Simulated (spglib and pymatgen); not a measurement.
# MgAg in Pm-3m

```cif
data_AgMg
_chemical_formula_sum 'Mg1 Ag1'
_space_group_name_H-M_alt 'Pm-3m'
_space_group_IT_number 221
_space_group_name_Hall '-P 4 2 3'
_cell_length_a 3.30394
_cell_length_b 3.30394
_cell_length_c 3.30394
_cell_angle_alpha 90.000
_cell_angle_beta 90.000
_cell_angle_gamma 90.000
loop_
_atom_site_label
_atom_site_type_symbol
_atom_site_symmetry_multiplicity
_atom_site_Wyckoff_symbol
_atom_site_fract_x
_atom_site_fract_y
_atom_site_fract_z
_atom_site_occupancy
Mg1 Mg 1 b 0.50000 0.50000 0.50000 1
Ag1 Ag 1 a 0.00000 0.00000 0.00000 1
```

**Question.** Do the factor-group analysis of the Γ-point phonons.

**Answer.** Point group m-3m, 2 atoms in the primitive cell, 6 modes. Γ = 2T1u. Acoustic: T1u. IR active: T1u. Raman active: none. Silent: none. (Labels as in phonopy's character tables, standard setting.)

Structure: Materials Project mp-2696, relaxed with DFT. By spglib and pymatgen, symprec 0.01 Å.
